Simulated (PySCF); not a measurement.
Data sheet of HOZn+ (SMILES [OH][Zn+])

| quantity | value | level | conditions |
|---|---|---|---|
| highest occupied level | -14.86 eV | B3LYP/def2-TZVPD, PySCF | [1] |
| highest occupied level | -16.51 eV | CAM-B3LYP/def2-TZVPD, PySCF | [1] |
| highest occupied level | -13.54 eV | PBE/def2-TZVPD, PySCF | [1] |
| highest occupied level | -14.95 eV | PBE0/def2-TZVPD, PySCF | [1] |
| highest occupied level | -13.70 eV | r2SCAN/def2-TZVPD, PySCF | [1] |
| mean static polarisability | 22.6 bohr³ | B3LYP/def2-TZVPD, PySCF | [1] |
| mean static polarisability | 21.7 bohr³ | CAM-B3LYP/def2-TZVPD, PySCF | [1] |
| mean static polarisability | 23.2 bohr³ | PBE/def2-TZVPD, PySCF | [1] |
| mean static polarisability | 22.0 bohr³ | PBE0/def2-TZVPD, PySCF | [1] |
| mean static polarisability | 22.9 bohr³ | r2SCAN/def2-TZVPD, PySCF | [1] |
| orbital gap | 3.40 eV | B3LYP/def2-TZVPD, PySCF | [1] |
| orbital gap | 6.35 eV | CAM-B3LYP/def2-TZVPD, PySCF | [1] |
| orbital gap | 1.53 eV | PBE/def2-TZVPD, PySCF | [1] |
| orbital gap | 3.98 eV | PBE0/def2-TZVPD, PySCF | [1] |
| orbital gap | 2.04 eV | r2SCAN/def2-TZVPD, PySCF | [1] |

[1] gas phase, geometry B3LYP-D3(BJ)/def2-TZVP.

Levels differ between rows, so values are not all on one footing.
